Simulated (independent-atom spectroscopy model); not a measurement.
## X-ray reflectivity of ZnO / Pd / InSb / Si

Simulated: specular X-ray reflectivity by Parratt recursion with Névot-Croce roughness and Henke factors; no beam divergence or background; θ is the grazing angle of incidence, not 2θ. Photon energy 8047.8 eV; layers from the top.

```
layer  density (g/cm³)  thickness (nm)  roughness of its top (nm)
  ZnO             5.11            2.41                       0.57
   Pd            11.46            3.88                       0.56
 InSb             5.74            1.65                       0.55
   Si             2.33       substrate                       0.39
```

(θ (°), log₁₀ R): (0.100, -0.01), (0.150, -0.02), (0.200, -0.03), (0.250, -0.08), (0.300, -0.15), (0.350, -0.23), (0.400, -0.34), (0.450, -0.48), (0.500, -0.66), (0.550, -0.88), (0.600, -1.13), (0.650, -1.42), (0.700, -1.75), (0.750, -2.12), (0.800, -2.53), (0.850, -2.94), (0.900, -3.29), (0.950, -3.50), (1.000, -3.64), (1.050, -3.80), (1.100, -4.05), (1.150, -4.41), (1.200, -4.79), (1.250, -4.78), (1.300, -4.53), (1.350, -4.35), (1.400, -4.25), (1.450, -4.21), (1.500, -4.20), (1.550, -4.21), (1.600, -4.21), (1.650, -4.20), (1.700, -4.18), (1.750, -4.17), (1.800, -4.17), (1.850, -4.20), (1.900, -4.26), (1.950, -4.34), (2.000, -4.47), (2.050, -4.64), (2.100, -4.86), (2.150, -5.16), (2.200, -5.58), (2.250, -6.22), (2.300, -6.75), (2.350, -6.18), (2.400, -5.85), (2.450, -5.69), (2.500, -5.62), (2.550, -5.63), (2.600, -5.68), (2.650, -5.76), (2.700, -5.87), (2.750, -5.98), (2.800, -6.08), (2.850, -6.16), (2.900, -6.22), (2.950, -6.28), (3.000, -6.36), (3.050, -6.45)

The reflectivity stays below one half from 0.4° on. Away from its ends the grid shows 2 minima deeper than 0.02 in log₁₀ R, and log₁₀ R is -6.5 at 3.05°.
